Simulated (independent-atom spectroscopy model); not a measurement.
## X-ray reflectivity of V / GaAs

Simulated: specular X-ray reflectivity by Parratt recursion with Névot-Croce roughness and Henke factors; no beam divergence or background; θ is the grazing angle of incidence, not 2θ. Photon energy 8047.8 eV; layers from the top.

```tsv
layer	density (g/cm³)	thickness (nm)	roughness of its top (nm)
V	6.01	1.9	0.38
GaAs	5.32	substrate	0.17
```

(θ (°), log₁₀ R): (0.100, -0.02), (0.150, -0.03), (0.200, -0.05), (0.250, -0.07), (0.300, -0.15), (0.350, -0.91), (0.400, -1.31), (0.450, -1.59), (0.500, -1.81), (0.550, -2.00), (0.600, -2.16), (0.650, -2.30), (0.700, -2.43), (0.750, -2.54), (0.800, -2.65), (0.850, -2.76), (0.900, -2.85), (0.950, -2.95), (1.000, -3.04), (1.050, -3.12), (1.100, -3.21), (1.150, -3.29), (1.200, -3.38), (1.250, -3.46), (1.300, -3.54), (1.350, -3.62), (1.400, -3.71), (1.450, -3.79), (1.500, -3.88), (1.550, -3.96), (1.600, -4.05), (1.650, -4.14), (1.700, -4.23), (1.750, -4.32), (1.800, -4.42), (1.850, -4.51), (1.900, -4.61), (1.950, -4.71), (2.000, -4.82), (2.050, -4.92), (2.100, -5.03), (2.150, -5.14), (2.200, -5.25), (2.250, -5.37), (2.300, -5.48), (2.350, -5.58), (2.400, -5.68), (2.450, -5.77), (2.500, -5.85), (2.550, -5.91), (2.600, -5.96), (2.650, -5.99), (2.700, -6.01), (2.750, -6.02), (2.800, -6.03), (2.850, -6.04), (2.900, -6.04), (2.950, -6.05), (3.000, -6.06), (3.050, -6.07)

The reflectivity stays below one half from 0.35° on. Away from its ends the grid shows no minima deeper than 0.02 in log₁₀ R, and log₁₀ R is -6.1 at 3.05°.
